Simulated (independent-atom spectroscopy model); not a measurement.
## Angle-resolved photoemission from 1.9 nm Pt on GaAs

Calculated: angle-resolved photoelectron peak ratio of a uniform film on a substrate, with effective attenuation lengths from TPP-2M inelastic mean free paths (nominal band gaps) corrected for elastic scattering by the single-scattering albedo, Dirac-Hartree-Slater cross sections, magic-angle geometry in the dipole approximation. Angles are from the surface normal. Film Pt (19.32 g/cm³) on GaAs (5.32 g/cm³), photon energy 1486.7 eV, peaks Pt 4d5/2 (film) and Ga 2p3/2 (substrate).

Attenuation lengths: 1.07 nm for the film peak in the film, 0.520 nm for the substrate peak in the film and 0.826 nm in the substrate.

The ratio is R = R∞·[1 − exp(−d/(L_f cos θ))]/exp(−d/(L_s cos θ)), with L_f and L_s the first two lengths and R∞ = 1.856 the ratio of the bulk signals, which holds the third.

| emission angle (°) | film/substrate ratio |
| --- | --- |
| 0 | 59.5 |
| 10 | 63.2 |
| 20 | 76.8 |
| 30 | 110 |
| 40 | 197 |
| 45 | 299 |
